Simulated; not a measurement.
Input:

Input:
```yaml
crystal:
  lattice:
    - [1.9845838725, 1.145800033, 6.7434662408]
    - [-1.9845838725, 1.145800033, 6.7434662408]
    - [0.0, -2.2916000661, 6.7434662408]
  atoms:
    - { symbol: Pt, position: [0.3698850535, 0.3698850535, 0.3698850535] }
    - { symbol: Pt, position: [0.6301149465, 0.6301149465, 0.6301149465] }
    - { symbol: Te, position: [0.097504251, 0.097504251, 0.097504251] }
    - { symbol: Te, position: [0.902495749, 0.902495749, 0.902495749] }
kpoints:
  mp_grid: { grid: [12, 12, 12] }
  band_path:
    path:
      - [[0.0, 0.0, 0.0], [0.5, 0.5, 0.5], [0.8140864672, 0.1859135328, 0.5]]  # Γ-T-H_2
      - [[0.5, -0.1859135328, 0.1859135328], [0.5, 0.0, 0.0], [0.0, 0.0, 0.0], [0.3429567664, -0.3429567664, 0.0]]  # H_0-L-Γ-S_0
      - [[0.6570432336, 0.0, 0.3429567664], [0.5, 0.0, 0.5], [0.0, 0.0, 0.0]]  # S_2-F-Γ
    npoints: 16
hamiltonian:
  xc: r2scan
  dispersion: d4
  pseudopotentials: { kind: paw }
scf:
  n_extra_bands: 8
  convergence: { dr2_threshold: 0.0000000001 }
  occupations: { method: gaussian, width: 0.05 }
checkpoint: { write: metal.run }
output:
  forces: true
  stress: true
  eigenvalues: true
  cutoff_correction: 700 eV
  dos:
    e_range: [-15.0, 12.0]
    de: 0.05
    nscf_kmesh: { grid: [18, 18, 18] }
    projected: { site_lists: { cell: [Pt, Te] } }
```

Output (shortened):

```
basis.fft_grid_basis auto: the FFT boxes are laid along the combinations [[1, 0, -1], [0, 1, -1], [0, 0, 1]] of the cell's own vectors, 3.969, 3.969 and 7.122 …
Pseudopotential: Pt, paw, valence charge 18
Pseudopotential: Te, paw, valence charge 16
Functional definition: r2SCAN
Crystal: 4 atoms, lattice volume = 92.005 Å³
Basis set: ecut = 500 eV, 2341 PW (Γ), FFT grids on a1−a3, a2−a3, a3, exchange–correlation on 120×120×216 points (64 copies of the dense FFT grid, shifted against one another)
Bands: 42, of which v1, the nominal top of the filled ones, is band 34 counted from 1 (33 counted from 0)
Symmetry: 12 space group operations
Space group: R-3m (ITA 166), of the structure as read, at distance tolerance 4.5e-5 Å
k-points: 189 of 1728
SCF iter   1: F=—  HF=-39065.530011 eV  |F-HF|=—  |Δ(HF+E_count)|=         —  Δρ=1.10e-2  dr2=1.79e-1  dr2_τ=6.81e-2  ethr=1.77e-3  ⟨swp⟩=6.5  Hψ=32295  notcnv=0  defer=27
preconditioner: auto → LDOS
SCF iter   2: F=—  HF=-39065.573857 eV  |F-HF|=—  |Δ(HF+E_count)|=   4.38e-2  Δρ=1.12e-2  dr2=1.64e-1  dr2_τ=2.76e-2  ethr=2.64e-4  ⟨swp⟩=3.0  Hψ=17002  notcnv=0  defer=549
SCF iter   3: F=—  HF=-39065.541607 eV  |F-HF|=—  |Δ(HF+E_count)|=   3.22e-2  Δρ=9.28e-4  dr2=4.91e-4  dr2_τ=7.93e-5  ethr=2.42e-4  ⟨swp⟩=2.0  Hψ=10830  notcnv=0  defer=549
SCF iter   4: F=—  HF=-39065.541904 eV  |F-HF|=—  |Δ(HF+E_count)|=   2.97e-4  Δρ=3.47e-4  dr2=1.35e-4  dr2_τ=7.49e-6  ethr=7.23e-7  ⟨swp⟩=2.1  Hψ=13513  notcnv=0  defer=549
SCF iter   5: F=—  HF=-39065.541917 eV  |F-HF|=—  |Δ(HF+E_count)|=   1.25e-5  Δρ=9.76e-5  dr2=1.61e-5  dr2_τ=1.17e-6  ethr=1.98e-7  ⟨swp⟩=2.0  Hψ=12275  notcnv=0  defer=549
SCF iter   6: F=—  HF=-39065.541921 eV  |F-HF|=—  |Δ(HF+E_count)|=   4.67e-6  Δρ=2.40e-5  dr2=7.56e-7  dr2_τ=1.75e-8  ethr=2.37e-8  ⟨swp⟩=2.8  Hψ=12030  notcnv=0  defer=549
SCF iter   7: F=—  HF=-39065.541923 eV  |F-HF|=—  |Δ(HF+E_count)|=   1.05e-6  Δρ=4.76e-6  dr2=2.22e-8  dr2_τ=1.49e-9  ethr=1.11e-9  ⟨swp⟩=2.4  Hψ=11324  notcnv=0  defer=549
SCF iter   8: F=—  HF=-39065.541923 eV  |F-HF|=—  |Δ(HF+E_count)|=   2.56e-8  Δρ=9.35e-7  dr2=6.04e-10  dr2_τ=5.14e-11  ethr=3.26e-11  ⟨swp⟩=2.0  Hψ=10399  notcnv=0  defer=549
SCF iter  10: F=-39065.541923 eV  HF=-39065.541923 eV  |F-HF|=2.91e-11  |Δ(HF+E_count)|=  2.91e-11  Δρ=6.34e-8  dr2=2.69e-12  dr2_τ=3.07e-13  ethr=1.00e-12  ⟨swp⟩=4.5  Hψ=24725  notcnv=0
SCF 1 converged in 10 iterations: F = -39065.541923 eV  dr2 = 2.69e-12
NSCF: frozen V_eff on 115 k-points
NSCF: frozen V_eff on 580 k-points
SCF converged after 10 iterations
Free energy (F): -39065.541923 eV
Harris-Foulkes:  -39065.541923 eV  (|F-HF|=2.91e-11)
Internal energy: -39065.540476 eV  (E = F + TS)
E sigma→0 (E₀):  -39065.541199 eV
Entropy (-TS):   -0.001447 eV (-0.362 meV/atom)
Estimated correction to a cutoff of 700 eV: -0.004671 eV
Fermi energy:    14.106106 eV
--- Per-component energies (eV) ---
  E_band       = -1005.605426
  E_kinetic    = 1639.939769
  E_local      = -7127.789176  (includes V_loc(G=0)·N_el)
  E_nonlocal   = -217.626820
  E_hartree    = 3462.350244
  E_xc         = -732.065259
  E_vxc        = -901.189222  (∫ρ·V_xc dr)
  E_paw        = -28334.162204  (= ΣΔE_a)
  E_vpaw       = -1380.901177  (= ΣTr[D̂ρ^β])
  E_aug_tail   = 0.000231  (compensation charges beyond the density's cutoff)
  E_vtau       = 57.260464  (kinetic-family band-sum trace: ∫τ·v_τ [+ j·A + Jᵃ·Aᵃ] dr)
  E_ewald      = -7755.491253
  E_disp       = -0.802731  (pairwise vdW)
  E_core_change = 0.106722  (= ΣΔE_core)
  E_smearing   = -0.001447  (= −TS)
  E_closure    = 0.000000  (closes the sum)
  Σ components = -39065.541923   (vs F -39065.541923, Δ=0.00e0)
  [band-id]    e_kinetic+e_local+e_nonlocal+2·e_hartree+e_vxc+e_vpaw+e_augmentation_tail+e_vtau = -1005.605441   (vs E_band -1005.605426, Δ=-1.53e-5)
--- Forces (eV/Å), atoms counted from 1 ---
  atom   1  Pt     0.00000000     0.00000000     0.00084316
  atom   2  Pt     0.00000000     0.00000000    -0.00084316
  atom   3  Te     0.00000000     0.00000000    -0.00026717
  atom   4  Te     0.00000000     0.00000000     0.00026717
  max |Σ_I F_I| component: 4.63e-18 eV/Å
--- Stress (GPa, compression-positive) ---
        0.003111       0.000000       0.000000
        0.000000       0.003111       0.000000
        0.000000       0.000000      -0.004001
  P = ⅓ Tr σ = 0.0007 GPa (0.007 kbar)
--- Band table (eV; the first three rows and the last of 189) ---
  k-point 0: bands = ["-86.3832", "-86.3591", "-40.1291", "-40.1291", "-39.9907", "-39.9907", "-39.9608", "-39.8528", "-24.1493", "-24.1493", "-24.1456", "-24.1456", "-24.1184", "-24.1184", "-24.1161", "-24.1161", "-24.1078", "-24.1056", "0.3963", "1.9355", …
  k-point 1: bands = ["-86.3828", "-86.3595", "-40.1302", "-40.1292", "-40.0022", "-39.9896", "-39.9495", "-39.8529", "-24.1493", "-24.1491", "-24.1457", "-24.1453", "-24.1185", "-24.1184", "-24.1161", "-24.1158", "-24.1077", "-24.1054", "0.4714", "1.9624", …
  k-point 2: bands = ["-86.3817", "-86.3605", "-40.1334", "-40.1295", "-40.0212", "-39.9869", "-39.9311", "-39.8533", "-24.1493", "-24.1485", "-24.1460", "-24.1446", "-24.1190", "-24.1185", "-24.1163", "-24.1153", "-24.1072", "-24.1049", "0.6863", "2.0419", …
  k-point 188: bands = ["-86.3832", "-86.3591", "-40.1291", "-40.1291", "-39.9907", "-39.9907", "-39.9608", "-39.8528", "-24.1493", "-24.1493", "-24.1455", "-24.1455", "-24.1189", "-24.1189", "-24.1156", "-24.1156", "-24.1081", "-24.1054", "0.9860", "1.0735", …
```

Cost: about 5 core-minutes (a rough figure) on shared cores.

The workflow started from an entry of the Crystallography Open Database (COD), which files this formula under 2 space groups. Whether it is the stable phase at ambient conditions was not checked. The r²SCAN+D4 relaxation kept the symmetry of its start; its stability against distortions is not shown here. The run is not spin-polarised. Spin–orbit coupling is left out wherever it is not named.

Potentials: the later of the program's two PAW sets.

The program is a plane-wave DFT code.
